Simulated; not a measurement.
CdO:
```
CdO
1.0
    0.00000     2.35402     2.35402
    2.35402     0.00000     2.35402
    2.35402     2.35402     0.00000
Cd O
1 1
Direct
  0.00000   0.00000   0.00000
  0.50000   0.50000   0.50000
```

Relaxed with r²SCAN.

**Question.** Map the electron localisation function on the plane through (0.000, 0.000, 0.000) spanned by u = [1, 0, 0] and v = [0, 1, -1] in lattice vectors, from plane-wave PAW r²SCAN.

**Answer.** x is the fraction of u, y of v (the angle between them is 90°; rows are the nearest grid lines); atoms in the plane: Cd at (0.00, 0.00), O at (0.50, 0.50).
```
y \ x   0.000  0.118  0.176  0.294  0.353  0.471  0.529  0.647  0.706  0.824  0.882   1.00
------  -----  -----  -----  -----  -----  -----  -----  -----  -----  -----  -----  -----
1.00    0.974  0.710  0.455  0.232  0.118  0.057  0.057  0.118  0.232  0.455  0.710  0.974
0.941   0.932  0.639  0.431  0.211  0.105  0.071  0.071  0.105  0.211  0.431  0.639  0.932
0.824   0.455  0.379  0.304  0.097  0.123  0.390  0.390  0.123  0.097  0.304  0.379  0.455
0.765   0.342  0.280  0.184  0.128  0.334  0.675  0.675  0.334  0.128  0.184  0.280  0.342
0.706   0.232  0.151  0.098  0.360  0.663  0.804  0.804  0.663  0.360  0.098  0.151  0.232
0.588   0.071  0.105  0.261  0.779  0.815  0.634  0.634  0.815  0.779  0.261  0.105  0.071
0.529   0.057  0.151  0.390  0.804  0.796  0.366  0.366  0.796  0.804  0.390  0.151  0.057
0.471   0.057  0.151  0.390  0.804  0.796  0.366  0.366  0.796  0.804  0.390  0.151  0.057
0.412   0.071  0.105  0.261  0.779  0.815  0.634  0.634  0.815  0.779  0.261  0.105  0.071
0.294   0.232  0.151  0.098  0.360  0.663  0.804  0.804  0.663  0.360  0.098  0.151  0.232
0.235   0.342  0.280  0.184  0.128  0.334  0.675  0.675  0.334  0.128  0.184  0.280  0.342
0.176   0.455  0.379  0.304  0.097  0.123  0.390  0.390  0.123  0.097  0.304  0.379  0.455
0.0588  0.932  0.639  0.431  0.211  0.105  0.071  0.071  0.105  0.211  0.431  0.639  0.932
0.000   0.974  0.710  0.455  0.232  0.118  0.057  0.057  0.118  0.232  0.455  0.710  0.974
```

The density is the valence pseudo-density with augmentation charge, so density and ELF within about 1 Å of a nucleus are not all-electron values.

Space group Fm-3m (rock salt). The cell was relaxed with r²SCAN under the symmetry of its start; phonons on a q-mesh show no instability.

Potentials: the earlier of the program's two PAW sets.
